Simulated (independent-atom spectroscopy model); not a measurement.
X-ray reflectivity of ZrO₂ / MgO / ZrN / WO₃ / Al₂O₃

Model calculation of the specular X-ray reflectivity by Parratt recursion with Névot-Croce roughness and Henke factors; no beam divergence or background; θ is the grazing angle of incidence, not 2θ. Photon energy 6930.3 eV; layers from the top.

| layer | density (g/cm³) | thickness (nm) | roughness of its top (nm) |
| --- | --- | --- | --- |
| ZrO₂ | 5.23 | 10.9 | 0.61 |
| MgO | 3.57 | 1.78 | 0.16 |
| ZrN | 6.05 | 40.9 | 0.28 |
| WO₃ | 6.3 | 2.99 | 0.72 |
| Al₂O₃ | 3.95 | substrate | 0.41 |

(θ (°), log₁₀ R): (0.070, -0.01), (0.090, -0.01), (0.110, -0.02), (0.130, -0.02), (0.150, -0.02), (0.170, -0.02), (0.190, -0.03), (0.210, -0.03), (0.230, -0.04), (0.250, -0.04), (0.270, -0.05), (0.290, -0.06), (0.310, -0.07), (0.330, -0.09), (0.350, -0.13), (0.370, -0.22), (0.390, -0.62), (0.410, -1.19), (0.430, -1.30), (0.450, -1.04), (0.470, -1.26), (0.490, -1.14), (0.510, -1.18), (0.530, -1.47), (0.550, -1.48), (0.570, -1.51), (0.590, -1.84), (0.610, -2.17), (0.630, -2.12), (0.650, -2.35), (0.670, -3.07), (0.690, -2.69), (0.710, -2.49), (0.730, -2.68), (0.750, -2.58), (0.770, -2.29), (0.790, -2.24), (0.810, -2.36), (0.830, -2.40), (0.850, -2.29)

The reflectivity stays below one half from 0.39° on. Away from its ends the grid shows 6 minima deeper than 0.02 in log₁₀ R, and log₁₀ R is -2.3 at 0.85°.
